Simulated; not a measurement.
Values for one crystal, relaxed and computed with an electronic-structure code at the PBEsol level (PAW); other levels are named.

| Property | Value |
|---|---|
| Volume per atom | 23.57 Å³ |
| Electronic character | metallic (no gap) |
| Zone-centre stability | no imaginary mode at Γ |
| Elastic constants (relaxed ions, GPa) | C11 = 93.1, C12 = 40.3, C13 = 31.4, C33 = 104, C44 = 26.5 |
| Density of states at the Fermi level | 1.9 states/eV per atom (mean over ±0.08 eV) |
| Debye temperature from the elastic constants | 345 K |
| Bulk modulus (Birch–Murnaghan fit) | 547 kbar |

### Question
Which of these materials gives this?
A. Cu, dhcp (α-La type)
B. La, dhcp (α-La type)
C. Ni, dhcp (α-La type)
D. Sc, dhcp (α-La type)

### Answer
D, Sc, dhcp (α-La type)

Space group P6_3/mmc (dhcp (α-La type)). The start of the workflow was typed in or built on a structure type. Its sites differ from those of the usual phase in this space group: another stacking or structure type. The cell was relaxed with PBEsol under the symmetry of its start. The run is not spin-polarised. As this level gives no gap, shear constants depend on the k-mesh and smearing (Fermi–Dirac, 0.1 eV here).

Potentials: the earlier of the program's two PAW sets. The files were generated under PBE; for other functionals the program regenerates the frozen cores, and for LDA and PBEsol the local potential too.
